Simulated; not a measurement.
GaScZnO4:
```
CELL_PARAMETERS angstrom
      3.24094     0.00000     0.00000
     -1.62047     2.80674     0.00000
      0.00000     0.00000    40.00000
ATOMIC_POSITIONS crystal
  O  0.00000 0.00000 0.58787
  Ga 0.33333 0.66667 0.42629
  O  0.33333 0.66667 0.47199
  Zn 0.66667 0.33333 0.58446
  O  0.66667 0.33333 0.52365
  Sc 0.00000 0.00000 0.50375
  O  0.00000 0.00000 0.41213
```
The layer is periodic in x and y and isolated along z.

Relaxed with PBE.

All from the unnamed program at the PBE level (PAW), unless another level is named. Give the highest zone-centre frequency.

712 cm⁻¹.

Give the dynamical stability at Γ.

no clearly imaginary mode.

Space group P3m1 (InGaZnO4 single slab-type). The layer was typed in or built on a layer type; whether it exists free-standing was not checked. The cell was relaxed with PBE under the symmetry of its start. The run is not spin-polarised. As this level gives no gap, phonon frequencies hold no LO–TO term and depend on the k-mesh and smearing (Fermi–Dirac, 0.1 eV here).

Potentials: the later of the program's two PAW sets.
